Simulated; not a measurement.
An unnamed-code run. Input:

Unnamed-code input:
```yaml
crystal:
  lattice:
    - [1.6490215627, -4.3721012183, 0.0]
    - [1.6490215627, 4.3721012183, 0.0]
    - [0.0, 0.0, 3.1673911988]
  atoms:
    - { symbol: Nb, position: [0.8547021669, 0.1452978331, 0.75] }
    - { symbol: Nb, position: [0.1452978331, 0.8547021669, 0.25] }
    - { symbol: B, position: [0.5583814641, 0.4416185359, 0.75] }
    - { symbol: B, position: [0.4416185359, 0.5583814641, 0.25] }
kpoints:
  mp_grid: { grid: [13, 13, 13] }
hamiltonian:
  xc: r2scan
  pseudopotentials: { kind: paw }
scf:
  occupations: { method: gaussian, width: 0.05 }
relax:
  f_tol: 0.01
  max_steps: 60
  cell: { stress_tol: 0.03 }
output: { eigenvalues: true }
```

Output (shortened):

```
Relaxation: its limit of steps is 60 (relax.max_steps)
Pseudopotentials: kind: paw
Pseudopotential: Nb, paw, valence charge 13
Pseudopotential: B, paw, valence charge 3
Functional definition: r2SCAN
Crystal: 4 atoms, lattice volume = 45.672 Å³
Basis set: ecut = 500 eV, 1151 PW (Γ), exchange–correlation on 144×144×96 points (64 copies of the dense FFT grid, shifted against one another)
Bands: 20, of which v1, the nominal top of the filled ones, is band 16 counted from 1 (15 counted from 0)
Symmetry: 8 space group operations
Space group: Cmcm (ITA 63), of the structure as read, at distance tolerance 3.6e-5 Å
k-points: 343 of 2197
PAW frozen core: Nb, regenerated for the run's functional
PAW frozen core: B, regenerated for the run's functional
Initial wavefunctions: pseudopotential atomic-orbital guess
Eigensolver: davidson
Functional: x = r2scan, c = r2scan; τ floored in thin density (d = 2e-4 eV/Å³)
all-band conjugate gradients solve this SCF's bands
SCF 1 converged in 6 iterations: F = -9443.772443 eV  dr2 = 2.97e-8
relax step   1: F+E_penalty+E_count = -9443.77244275 eV  Δ(F+E_penalty+E_count) = +0.000e0 eV  max|allowed force component| = 5.076e-3 eV/Å  Δτ_max = 0.0000 Å  P = -0.026 GPa  Ω = 45.672 Å³  (6 SCF iters, dr2 threshold 1.00e-7 eV, accepted)
density extrapolation: transplant  |δρ|_rms = 5.857e-2 e/Å³  SAD shift = 1.386e-3 e/Å³
Crystal: 4 atoms, lattice volume = 45.672 Å³
Initial density: handed on by an earlier stage of this run
Initial wavefunctions: those handed on with the density
SCF 2 converged in 5 iterations: F = -9443.772430 eV  dr2 = 4.91e-9
relax step   2: F+E_penalty+E_count = -9443.77242956 eV  Δ(F+E_penalty+E_count) = +1.319e-5 eV  max|allowed force component| = 1.463e-2 eV/Å  Δτ_max = 0.0007 Å  P = -0.011 GPa  Ω = 45.672 Å³  energy of the carried Pulay correction = -4.002e-7 eV  (5 SCF …
density extrapolation: transplant  |δρ|_rms = 5.857e-2 e/Å³  SAD shift = 1.003e-3 e/Å³
Crystal: 4 atoms, lattice volume = 45.669 Å³
SCF 3 converged in 8 iterations: F = -9443.772449 eV  dr2 = 1.04e-12
relax step   3: F+E_penalty+E_count = -9443.77244915 eV  Δ(F+E_penalty+E_count) = -6.392e-6 eV  max|allowed force component| = 2.830e-3 eV/Å  Δτ_max = 0.0002 Å  P = -0.004 GPa  Ω = 45.669 Å³  energy of the carried Pulay correction = +1.369e-6 eV  (8 SCF iters, accepted)
Crystal: 4 atoms, lattice volume = 45.669 Å³
Initial wavefunctions: pseudopotential atomic-orbital guess (no wavefunctions were taken with the density)
SCF 4 converged in 3 iterations: F = -9443.772448 eV  dr2 = 2.98e-12
relax step   4: F+E_penalty+E_count = -9443.77244839 eV  Δ(F+E_penalty+E_count) = +7.530e-7 eV  max|allowed force component| = 2.831e-3 eV/Å  Δτ_max = 0.0000 Å  P = -0.004 GPa  Ω = 45.669 Å³  stress off target by 9.38e-3 GPa  SCF on the basis re-selected at …
SCF converged after 3 iterations
Stability not checked: this state was not tested for a lower state beside it, because too few of the mixer's solves of this state at the end of the SCF gave a …
Free energy (F): -9443.772448 eV
Harris-Foulkes:  -9443.772448 eV  (|F-HF|=3.64e-12)
Internal energy: -9443.771380 eV  (E = F + TS)
E sigma→0 (E₀):  -9443.771914 eV
Entropy (-TS):   -0.001068 eV (-0.267 meV/atom)
Fermi energy:    17.821217 eV
--- Per-component energies (eV) ---
  E_band       = -112.442614
  E_kinetic    = 886.371072
  E_local      = -1392.747648  (includes V_loc(G=0)·N_el)
  E_nonlocal   = 256.987857
  E_hartree    = 441.640377
  E_xc         = -404.786156
  E_vxc        = -559.305044  (∫ρ·V_xc dr)
  E_paw        = -6339.460281  (= ΣΔE_a)
  E_vpaw       = -220.439315  (= ΣTr[D̂ρ^β])
  E_aug_tail   = 0.000006  (compensation charges beyond the density's cutoff)
  E_vtau       = 33.409709  (kinetic-family band-sum trace: ∫τ·v_τ [+ j·A + Jᵃ·Aᵃ] dr)
  E_ewald      = -2891.354862
  E_core_change = -0.421746  (= ΣΔE_core)
  E_smearing   = -0.001068  (= −TS)
  E_closure    =  0.000000  (closes the sum)
  Σ components = -9443.772448   (vs F -9443.772448, Δ=0.00e0)
--- Forces (eV/Å), atoms counted from 1 ---
  atom   1  Nb     0.00000000     0.00016546     0.00000000
  atom   2  Nb     0.00000000    -0.00016546     0.00000000
  atom   3  B      0.00000000     0.00283136     0.00000000
  atom   4  B      0.00000000    -0.00283136     0.00000000
  max |Σ_I F_I| component: 4.34e-19 eV/Å
--- Stress (GPa, compression-positive) ---
        0.001554       0.000000       0.000000
        0.000000      -0.002775       0.000000
        0.000000       0.000000      -0.009375
  P = ⅓ Tr σ = -0.0035 GPa (-0.035 kbar)
  The stress holds the Pulay correction. Without it, at fixed plane waves, as pw.x and ABINIT print it: P = -0.0864 GPa
  The stress includes an estimate of the error left by incomplete SCF convergence (largest component  0.0000 GPa …
--- Band table (eV; the first three rows and the last of 343) ---
  k-point 0: bands = ["-38.9269", "-38.6774", "-14.7412", "-14.2503", "-14.2111", "-13.9713", "-13.7477", "-13.7310", "5.4435", "10.5435", "14.0842", "14.4218", "14.6873", "14.7551", "16.8602", "18.0072", "18.5589", "19.2992", "20.3662", "20.4880"]
  k-point 1: bands = ["-38.9212", "-38.6789", "-14.7257", "-14.2433", "-14.2319", "-13.9724", "-13.7639", "-13.7578", "5.5353", "10.6258", "13.7428", "14.3669", "14.7735", "14.9566", "16.7438", "17.7276", "18.5511", "19.3926", "20.2626", "20.5165"]
  k-point 2: bands = ["-38.9049", "-38.6837", "-14.6807", "-14.2871", "-14.2235", "-13.9760", "-13.8550", "-13.7887", "5.8039", "10.8456", "13.0628", "14.2279", "15.0078", "15.2732", "16.4011", "17.0315", "18.5929", "19.6561", "20.2259", "20.6093"]
  k-point 342: bands = ["-38.7724", "-38.7595", "-14.7995", "-14.7811", "-14.0907", "-14.0337", "-13.8141", "-13.7996", "8.3991", "9.1021", "13.3360", "13.9965", "15.2439", "15.3924", "16.0802", "16.5432", "17.8135", "18.4365", "18.8385", "19.3245"]
  band table: 20 of 20 bands, residual norms ≤ 1.0e-3 eV
--- Relaxed structure (3 steps of the walk, 2 accepted, 1 SCFs on fresh bases) ---
  F+E_penalty+E_count = -9443.77244839 eV   max|allowed force component| = 2.831e-3 eV/Å   (the final SCF, on the basis selected at the relaxed cell)
to start a new deck from the relaxed geometry:
  cell:  # Å, volume = 45.6690 Å³
    - [1.6493082156368997, -4.371910569392164, 0.0]
    - [1.6493082156368997, 4.371910569392164, 0.0]
    - [0.0, 0.0, 3.1667856738073143]
  atoms:
    - { symbol: Nb, position: [0.8547231376930167, 0.14527686230698328, 0.7499999999999998] }
    - { symbol: Nb, position: [0.14527686230698328, 0.8547231376930167, 0.25] }
    - { symbol: B, position: [0.5583837421433565, 0.4416162578566435, 0.7499999999999998] }
    - { symbol: B, position: [0.4416162578566435, 0.5583837421433565, 0.25] }
```

Cost: roughly 2.6 core-minutes on shared cores.

The workflow started from a Materials Project entry (that database holds measured and hypothetical structures alike); the Crystallography Open Database files this formula in space group No. 63, but the cells were not matched. Whether it is the stable phase at ambient conditions was not checked. The r²SCAN relaxation kept the symmetry of its start; its stability against distortions is not shown here. No spin polarisation was allowed. Scalar-relativistic: spin–orbit coupling is off unless named, which matters more the heavier the elements.

Potentials: the later of the program's two PAW sets.

The unnamed code is a plane-wave DFT program.
